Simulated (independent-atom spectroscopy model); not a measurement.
# X-ray reflectivity of GaN / BaTiO₃ / Hf / CaF₂ / SrTiO₃

Simulated: specular X-ray reflectivity by Parratt recursion with Névot-Croce roughness and Henke factors; no beam divergence or background; θ is the grazing angle of incidence, not 2θ. Photon energy 8047.8 eV; layers from the top.

```csv
layer,density (g/cm³),thickness (nm),roughness of its top (nm)
GaN,5.91,18.3,0.1
BaTiO₃,5.39,3.54,0.77
Hf,13.05,11.1,0.38
CaF₂,3.05,46.5,0.4
SrTiO₃,5.12,substrate,0.66
```

```
θ (°)  log₁₀ R
 0.06     0.00
 0.07     0.00
 0.08     0.00
 0.09    -0.01
  0.1    -0.01
 0.11    -0.01
 0.12    -0.01
 0.13    -0.01
 0.14    -0.01
 0.15    -0.01
 0.16    -0.01
 0.17    -0.01
 0.18    -0.01
 0.19    -0.01
  0.2    -0.01
 0.21    -0.02
 0.22    -0.02
 0.23    -0.02
 0.24    -0.02
 0.25    -0.02
 0.26    -0.02
 0.27    -0.03
 0.28    -0.03
 0.29    -0.04
  0.3    -0.04
 0.31    -0.05
 0.32    -0.06
 0.33    -0.09
 0.34    -0.14
 0.35    -0.28
 0.36    -0.73
 0.37    -1.12
 0.38    -0.53
 0.39    -0.35
  0.4    -0.30
 0.41    -0.30
 0.42    -0.35
 0.43    -0.45
 0.44    -0.63
 0.45    -0.87
 0.46    -1.02
 0.47    -0.94
 0.48    -0.79
 0.49    -0.69
  0.5    -0.67
 0.51    -0.72
 0.52    -0.83
 0.53    -0.98
 0.54    -1.16
 0.55    -1.43
```

The reflectivity stays below one half from 0.42° on. Away from its ends the grid shows 2 minima deeper than 0.02 in log₁₀ R, and log₁₀ R is -1.4 at 0.55°.
